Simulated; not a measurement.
## In₂Au and its competing phases

These are results of DFT PBE, scalar-relativistic, plane waves, PAW, not measurements. All cells share a 420 eV cutoff and Γ-centred k meshes spaced at most about 0.3 Å⁻¹ (about 0.25 or finer for metals, 2π included). No spin polarisation.

Formation energies are uncorrected and refer to the elements' standard structures at the same level.

These are static total energies at zero pressure. Spin–orbit coupling, which can matter for Au, is left out.

The competitors are the elements and 4 reference phases of this chemical system (from databases or known types: In2Au, In2Au3, In3Au10, InAu3), relaxed at the same level; some compounds that the Crystallography Open Database lists (In3Au7, In4Au9) aren't among them, so the margin is a lower bound.

The candidate was reached from: PtSe2 type (P-3m1).

```yaml
crystal:
  lattice:
    - [3.63265, 0.00000, 0.00000]
    - [-1.81632, 3.14596, 0.00000]
    - [0.00000, 0.00000, 6.39949]
  atoms:
    - { symbol: In, position: [0.33333, 0.66667, 0.30558] }
    - { symbol: In, position: [0.66667, 0.33333, 0.69442] }
    - { symbol: Au, position: [0.00000, 0.00000, 0.00000] }
```

Task: Is it stable, and against what?

Result: Not the lowest form: another structure of the same formula lies lower. Its formation energy is -0.126 eV/atom. The lowest competing phase at this composition is this:

| phase | space group | source | share of atoms | ΔE_f (eV/atom) |
| --- | --- | --- | --- | --- |
| In2Au | Fm-3m (No. 225) | Materials Project | 1.0000 | -0.244 |

The candidate lies 118 meV/atom above this phase (117 meV/atom from unrounded values). Its margin to the true hull is at least that. The candidate matches no cell in the subsets of the Crystallography Open Database and the Materials Project at hand. It is metastable at best. Whether it is a true minimum wasn't tested by phonons. It has the cadmium iodide type.
